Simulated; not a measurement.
RaF₂ (fluorite structure)

The computed numbers are results of r²SCAN, scalar-relativistic (no spin polarisation) in a plane-wave PAW code at 600 eV, Γ-centred 6×6×6 mesh, 0.05 eV Gaussian smearing. The datasets are the program's generated set soft_2.

Space group Fm-3m (No. 225). a = 6.391 Å, b = 6.391 Å, c = 6.391 Å, α = 90.00°, β = 90.00°, γ = 90.00°
```tsv
atom	site	symmetry	x	y	z
Ra	4a	m-3m	0.0000	0.0000	0.0000
F	8c	-43m	0.2500	0.7500	0.7500
```

The start was a prototype's sites filled with these elements; the Crystallography Open Database holds the compound in this structure.

Which orbitals make up the states within about 0.6 eV of each band edge?

Valence edge: F 2p 95 %. Conduction edge: Ra 7s 84 %, F 2s 12 %. Shares are among the projected shells; the gap is 6.61 eV.

Density of states (tetrahedra, averaged over 0.4 eV; states/eV per cell of 3 atoms; energy in eV from the Fermi level; projections on Löwdin-orthogonalised atomic orbitals, summed over sites):

```csv
E,total,F 2p,Ra 7s,Ra 6p,F 2s
-4.85,0.3,0.3,0.0,0.0,0.0
-4.45,6.7,6.3,0.2,0.0,0.0
-4.05,7.8,7.4,0.1,0.2,0.0
-3.65,10.0,9.3,0.0,0.5,0.0
-3.25,5.3,4.9,0.0,0.3,0.0
-2.85,0.0,0.0,0.0,0.0,0.0
-2.45,0.0,0.0,0.0,0.0,0.0
-2.05,0.0,0.0,0.0,0.0,0.0
-1.65,0.0,0.0,0.0,0.0,0.0
-1.25,0.0,0.0,0.0,0.0,0.0
-0.85,0.0,0.0,0.0,0.0,0.0
-0.45,0.0,0.0,0.0,0.0,0.0
-0.05,0.0,0.0,0.0,0.0,0.0
0.35,0.0,0.0,0.0,0.0,0.0
0.75,0.0,0.0,0.0,0.0,0.0
1.15,0.0,0.0,0.0,0.0,0.0
1.55,0.0,0.0,0.0,0.0,0.0
1.95,0.0,0.0,0.0,0.0,0.0
2.35,0.0,0.0,0.0,0.0,0.0
2.75,0.0,0.0,0.0,0.0,0.0
3.15,0.0,0.0,0.0,0.0,0.0
3.55,0.0,0.0,0.0,0.0,0.0
3.95,0.1,0.0,0.1,0.0,0.0
4.35,0.5,0.0,0.2,0.0,0.0
4.75,2.2,0.1,0.6,0.0,0.0
5.15,1.6,0.1,0.5,0.0,0.0
5.55,0.4,0.0,0.1,0.0,0.0
5.95,0.1,0.0,0.0,0.0,0.0
```

Formal charges Ra²⁺, F⁻ balance and leave closed shells on every ion, so a band insulator is expected, and the gap is 6.61 eV.

The lowest excitation takes an electron from F back to Ra, as in ionic insulators.

Semilocal functionals underestimate band gaps, commonly by a third or more. Spin–orbit coupling, which matters for such heavy elements, is left out.

The r2SCAN single point behind this (3 atoms in its input) needed 8.2 s (wall time) on 4 threads of Intel Xeon Platinum 8375C (Ice Lake), with a peak memory of 0.9 GiB. The command was `dft run input.yaml --threads 4 --pin off --max-ram 8192MiB --backend cpu --events-out ev --progress --plain --runs-dir out`. The host was shared, and the program was a development build.
